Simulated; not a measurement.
**Is this Cu3Te3As stable against decomposition?**

These are results of DFT PBE, scalar-relativistic, plane waves, PAW, not measurements. All cells share a 420 eV cutoff and Γ-centred k meshes spaced about 0.3 Å⁻¹ or finer (0.25 for metals, 2π included). No spin polarisation.

Energies over the elements count from the elements' standard structures at the same level, with no fitted energy shifts.

All energies are static (0 K, no zero-point motion). No dispersion correction is applied, so the spacing and binding between layers, chains or molecules are poorly described (CuTe Pmmn). These runs have no spin–orbit coupling, which can matter for Te. The reference forms of As and Te are held partly by dispersion forces, which this level lacks.

The competitors are the elements and 16 reference phases of this chemical system (from databases or known types, among them Cu2As, Cu2As3, Cu2Te, Cu3As, Cu3As4, Cu3Te, Cu3Te2, Cu5As2), relaxed at the same level; other known phases may be missing.

The candidate was reached from: Cd3AsI3 type (Pm).

```cif
data_structure
_symmetry_space_group_name_H-M 'Pm'
_symmetry_Int_Tables_number 6
_cell_length_a 6.2324
_cell_length_b 3.9509
_cell_length_c 7.1085
_cell_angle_alpha 90.000
_cell_angle_beta 92.008
_cell_angle_gamma 90.000
_cell_volume 174.93
loop_
_atom_site_label
_atom_site_type_symbol
_atom_site_symmetry_multiplicity
_atom_site_Wyckoff_symbol
_atom_site_fract_x
_atom_site_fract_y
_atom_site_fract_z
_atom_site_occupancy
Cu1 Cu 1 b 0.65603 0.50000 0.12772 1
Cu2 Cu 1 a 0.13214 0.00000 0.34447 1
Cu3 Cu 1 b 0.89174 0.50000 0.84840 1
Te1 Te 1 a 0.88101 0.00000 0.62352 1
Te2 Te 1 a 0.54420 0.00000 0.34047 1
Te3 Te 1 b 0.33805 0.50000 0.88550 1
As1 As 1 b 0.04883 0.50000 0.16325 1
```

Task: Where does it stand against these competitors?

Result: Not stable. Its formation energy is 0.074 eV/atom. The lowest competing mixture at this composition is this:

```json
{"phase": "As", "space group": "-", "source": "element", "share of atoms": "0.1429", "ΔE_f (eV/atom)": "-0.0005"}
{"phase": "CuTe", "space group": "Pmmn (No. 59)", "source": "Materials Project", "share of atoms": "0.8571", "ΔE_f (eV/atom)": "-0.064"}
```

The lowest database cell of As (-0.0005) lies slightly below the reference, hence the non-zero entry.

The mixture lies at -0.055 eV/atom, and the candidate lies 129 meV/atom above it. The candidate matches no cell in the subsets of the Crystallography Open Database and the Materials Project at hand. It is metastable at best. Phonons aren't part of this comparison. It holds Te–Te pairs (shortest 2.86 Å).
